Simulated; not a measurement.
Data:

GaN:
```
CELL_PARAMETERS angstrom
      0.00000     2.09054     2.09054
      2.09054     0.00000     2.09054
      2.09054     2.09054     0.00000
ATOMIC_POSITIONS crystal
  Ga 0.00000 0.00000 0.00000
  N  0.50000 0.50000 0.50000
```

This is the LDA-relaxed structure.

Task: All from LDA (plane waves, PAW), unless another level is named. Predict the static dielectric constant ε0 (ions relaxed, cell fixed).

Result: 51.8.

Task: Next, the Born charges (a third of the trace)?

Result: Ga +3.55, N -3.55 e.

Space group Fm-3m (rock salt). This is a known high-pressure phase of the composition, computed here at zero pressure and temperature. Symmetry was held in the LDA relaxation; phonons on a q-mesh show no instability. Spin–orbit coupling is left out wherever it is not named.

Potentials: the earlier of the program's two PAW sets. The files were generated under PBE; for other functionals the program regenerates the frozen cores, and for LDA and PBEsol the local potential too.
